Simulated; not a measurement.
Total density of states per atom from PBEsol in a plane-wave PAW code, in 0.25 eV bins, energy from the Fermi level:

(E (eV), states/eV/atom): (-5.85, 0.00); (-5.60, 0.03); (-5.35, 0.05); (-5.10, 0.07); (-4.85, 0.09); (-4.60, 0.11); (-4.35, 0.14); (-4.10, 0.16); (-3.85, 0.20); (-3.60, 0.25); (-3.35, 0.33); (-3.10, 0.84); (-2.85, 0.99); (-2.60, 1.14); (-2.35, 1.25); (-2.10, 1.39); (-1.85, 1.02); (-1.60, 0.95); (-1.35, 1.21); (-1.10, 1.28); (-0.85, 1.63); (-0.60, 1.63); (-0.35, 0.56); (-0.10, 0.69); (0.15, 1.71); (0.40, 1.65); (0.65, 1.60); (0.90, 1.74); (1.15, 1.80); (1.40, 1.88); (1.65, 1.27); (1.90, 0.84); (2.15, 0.78); (2.40, 0.73); (2.65, 0.70); (2.90, 0.69); (3.15, 0.69); (3.40, 0.70); (3.65, 0.74); (3.90, 0.91)

Which of these materials gives this?
A) Si2W, P6_222 (Si on 6j, W on 3d)
B) SiO2, Pbcn (Si on 4c, O on 8d)
C) Zr, hcp (Mg type)
D) CaF2, Pnma (Ca on 4c, F on 4c, F on 4c)

C, Zr, hcp (Mg type). Within 0.5 eV of the Fermi level: Zr 4d 89 %, Zr 5s 5 %. Projections are on Löwdin-orthogonalised atomic valence shells; empty p or d shells of many metals are not among them.

Space group P6_3/mmc (hcp (Mg type)). The cell was relaxed with PBEsol under the symmetry of its start; of distortions, only those at the zone centre were tested. The run is not spin-polarised. Spin–orbit coupling is left out wherever it is not named.

Potentials: the earlier of the program's two PAW sets. The files were generated under PBE; for other functionals the program regenerates the frozen cores, and for LDA and PBEsol the local potential too.
